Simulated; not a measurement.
ZnInGaO₄:
```yaml
crystal:
  lattice:
    - [1.65755, 0.95699, 8.58412]
    - [-1.65755, 0.95699, 8.58412]
    - [0.00000, -1.91397, 8.58412]
  atoms:
    - { symbol: Zn, position: [0.21869, 0.21869, 0.21869] }
    - { symbol: In, position: [0.00295, 0.00295, 0.00295] }
    - { symbol: Ga, position: [0.78713, 0.78713, 0.78713] }
    - { symbol: O, position: [0.29511, 0.29511, 0.29511] }
    - { symbol: O, position: [0.71124, 0.71124, 0.71124] }
    - { symbol: O, position: [0.12117, 0.12117, 0.12117] }
    - { symbol: O, position: [0.86372, 0.86372, 0.86372] }
```

Relaxed with PBEsol. Special points in fractions of this cell's reciprocal vectors: Γ (0.000, 0.000, 0.000); T (0.500, 0.500, 0.500); H2 (0.825, 0.175, 0.500); H0 (0.500, -0.175, 0.175); L (0.500, 0.000, 0.000); S0 (0.337, -0.337, 0.000); S2 (0.663, 0.000, 0.337); F (0.500, 0.000, 0.500).

Question: List the band energies nearest the valence-band maximum at these points for PBEsol with spin–orbit coupling in a plane-wave PAW code.

Answer: In eV from the valence-band maximum; about four levels below and three above (degenerate sets whole), none deeper than 8.9 eV; points with the same levels are listed once.

```json
[
 {"k": "Γ", "below": "-0.04 -0.04 0.00 0.00", "above": "1.15 1.15 4.34 4.34"},
 {"k": "T", "below": "-0.05 -0.05 0.00 0.00", "above": "2.56 2.56 2.88 2.88"},
 {"k": "H2", "below": "-0.75 -0.74 -0.42 -0.41", "above": "6.43 6.43 7.53"},
 {"k": "L", "below": "-0.56 -0.56 -0.32 -0.32", "above": "5.17 5.17 5.92 5.92"},
 {"k": "S0", "below": "-0.75 -0.74 -0.42 -0.41", "above": "6.43 6.43 7.54"},
 {"k": "F", "below": "-0.86 -0.86 -0.49 -0.49", "above": "5.29 5.29 5.78 5.78"}
]
```

Space group R3m. This is an ordered model, with Zn and Ga in separate layers; in the real crystal they share their sites at random. The cell was relaxed with PBEsol under the symmetry of its start.

Potentials: the earlier of the program's two PAW sets. The files were generated under PBE; for other functionals the program regenerates the frozen cores, and for LDA and PBEsol the local potential too.
